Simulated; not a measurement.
Input file for the program:

Input:
```yaml
crystal:
  lattice:
    - [4.6992897512, 0.0, 0.0]
    - [0.0, 4.6992897512, 0.0]
    - [0.0, 0.0, 4.6992897512]
  atoms:
    - { symbol: Ca, position: [0.5, 0.0, 0.5] }
    - { symbol: Ca, position: [0.0, 0.5, 0.5] }
    - { symbol: Ca, position: [0.5, 0.5, 0.0] }
    - { symbol: P, position: [0.0, 0.0, 0.0] }
    - { symbol: N, position: [0.5, 0.5, 0.5] }
kpoints:
  mp_grid: { grid: [6, 6, 6] }
hamiltonian:
  xc: r2scan
  pseudopotentials: { kind: paw }
scf:
  occupations: { method: fixed }
checkpoint: { read: static.run }
output: { write_density: true, elf: true, volumetric_format: npy }
basis: { fft_grid_basis: typed }
```

Output (shortened):

```
Pseudopotential: Ca, paw, valence charge 10
Pseudopotential: P, paw, valence charge 5
Pseudopotential: N, paw, valence charge 5
Functional definition: r2SCAN
Crystal: 5 atoms, lattice volume = 103.776 Å³
Basis set: ecut = 500 eV, 2601 PW (Γ), exchange–correlation on 144×144×144 points (64 copies of the dense FFT grid, shifted against one another)
Bands: 25, of which v1, the nominal top of the filled ones, is band 20 counted from 1 (19 counted from 0)
Symmetry: 48 space group operations
Space group: Pm-3m (ITA 221), of the structure as read, at distance tolerance 4.7e-5 Å
k-points: 20 of 216
Stability of the state it starts from, as read at its close in the unpolarized treatment …
iter 1 solved again at ethr=1.70e-7 eV; its pass at ethr=3.10e-3 eV (dr2=6.80e-5 eV) is discarded
SCF iter   1: F=—  HF=-6615.094809 eV  |F-HF|=—  |Δ(HF+E_count)|=         —  Δρ=1.65e-6  dr2=1.28e-9  dr2_τ=4.63e-10  ethr=1.70e-7  ⟨swp⟩=4.2  Hψ=3403  notcnv=0  defer=59
preconditioner: auto → Resta (q_TF=auto, 2.327 Å⁻¹)
SCF iter   2: F=-6615.094808 eV  HF=-6615.094808 eV  |F-HF|=4.23e-10  |Δ(HF+E_count)|=   1.05e-6  Δρ=1.01e-6  dr2=6.18e-10  dr2_τ=4.39e-10  ethr=3.21e-12  ⟨swp⟩=13.1  Hψ=3192  notcnv=0
SCF 1 converged in 2 iterations: F = -6615.094808 eV  dr2 = 6.18e-10
SCF converged after 2 iterations
Free energy (F): -6615.094808 eV
Harris-Foulkes:  -6615.094808 eV  (|F-HF|=4.23e-10)
Internal energy: -6615.094808 eV  (E = F + TS)
E sigma→0 (E₀):  -6615.094808 eV
Fermi energy:    7.717908 eV
--- Per-component energies (eV) ---
  E_band       = -400.441666
  E_kinetic    = 1037.892719
  E_local      = -2522.676839  (includes V_loc(G=0)·N_el)
  E_nonlocal   = 267.459581
  E_hartree    = 859.764041
  E_xc         = -530.841516
  E_vxc        = -734.597718  (∫ρ·V_xc dr)
  E_paw        = -3295.679588  (= ΣΔE_a)
  E_vpaw       = -210.779940  (= ΣTr[D̂ρ^β])
  E_aug_tail   = 0.000005  (compensation charges beyond the density's cutoff)
  E_vtau       = 42.731472  (kinetic-family band-sum trace: ∫τ·v_τ [+ j·A + Jᵃ·Aᵃ] dr)
  E_ewald      = -2430.230808
  E_core_change = -0.782403  (= ΣΔE_core)
  E_smearing   =  0.000000  (= −TS)
  E_closure    =  0.000000  (closes the sum)
  Σ components = -6615.094808   (vs F -6615.094808, Δ=0.00e0)
  [band-id]    e_kinetic+e_local+e_nonlocal+2·e_hartree+e_vxc+e_vpaw+e_augmentation_tail+e_vtau = -400.442636   (vs E_band -400.441666, Δ=-9.71e-4)
--- Band table (eV; the first three rows and the last of 20) ---
  k-point 0: bands = ["-34.0686", "-33.9539", "-33.9539", "-14.4559", "-14.4559", "-14.4559", "-14.2352", "-14.2352", "-14.2352", "-13.9035", "-13.9035", "-13.9035", "-5.4430", "-1.7509", "6.4380", "6.4380", "6.4380", "7.7179", "7.7179", "7.7179", "8.8621", …
  k-point 1: bands = ["-34.0618", "-33.9606", "-33.9538", "-14.4384", "-14.4384", "-14.4382", "-14.2413", "-14.2413", "-14.2380", "-13.9502", "-13.9153", "-13.9153", "-5.3282", "-1.6856", "5.9085", "6.4296", "6.4296", "6.9859", "7.4207", "7.4207", "9.0783", …
  k-point 2: bands = ["-34.0442", "-33.9777", "-33.9536", "-14.3952", "-14.3952", "-14.3878", "-14.2609", "-14.2609", "-14.2437", "-14.0574", "-13.9400", "-13.9400", "-5.0892", "-1.5481", "5.1368", "6.0407", "6.4368", "6.4368", "6.9783", "6.9783", "9.6189", …
  k-point 19: bands = ["-33.9906", "-33.9906", "-33.9906", "-14.7352", "-14.4841", "-14.4841", "-14.4841", "-14.0917", "-14.0917", "-14.0917", "-13.7830", "-13.7830", "-4.0896", "-1.3490", "4.9941", "4.9941", "4.9941", "5.9099", "5.9099", "5.9099", "10.6391", …
```

Cost: very roughly 7 core-seconds on shared cores.

The first step of the workflow began from a Materials Project structure, measured or hypothetical; the Crystallography Open Database files this formula in space group No. 221, but the cells were not matched. Its standing as an ambient phase is unchecked. The r²SCAN relaxation kept the symmetry of its start; whether a distortion lowers the energy is not shown.

Potentials: the later of the program's two PAW sets.

The program is a plane-wave DFT code.
